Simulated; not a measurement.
PbI$_{2}$ (CdI2 type)

```xyz
3
Lattice="4.5590 0.0000 0.0000 -2.2795 3.9482 0.0000 0.0000 0.0000 6.9727" Properties=species:S:1:pos:R:3 pbc="T T T"
Pb     0.0000     0.0000     0.0000
I      0.0000     2.6321     1.8892
I      2.2795     1.3161     5.0835
```

In each cell atom 1 (Pb, nearest neighbour I at 3.240 Å; its periodic images, 4.6 Å or more away, move with it) moves by s·(0.707, 0.707, 0.000) (along Cartesian [110]), the rest being held.

Computed with PBE-D3(BJ) (plane waves to 420 eV, PAW, scalar-relativistic). k mesh 7×7×4 (Γ-centred), Fermi-Dirac smearing 0.05 eV. The energy includes the smearing's −TS. PbI2 was relaxed with its symmetry unable to fall. Spin-orbit coupling is left out, though I and Pb are heavy. The zero of ΔE is the undisplaced structure.

The scan covers s from -0.320 to 0.320 Å in 11 points.

### Question
Is the energy the same for equal positive and negative displacements?

### Answer
Even: the same for both signs. With its periodic images moving along, the atom's site symmetry in this cell is -3m..

### Question
What force acts on the atom along the line at s = -0.320 Å?

### Answer
0.617 eV/Å.

### Question
What is the force constant k = d²E/ds² of this move at s = 0?

### Answer
1.55 eV/Å².

(A displaced cell: forces are minus the slopes of the energy, force constants its curvatures, and phonons follow from these.)
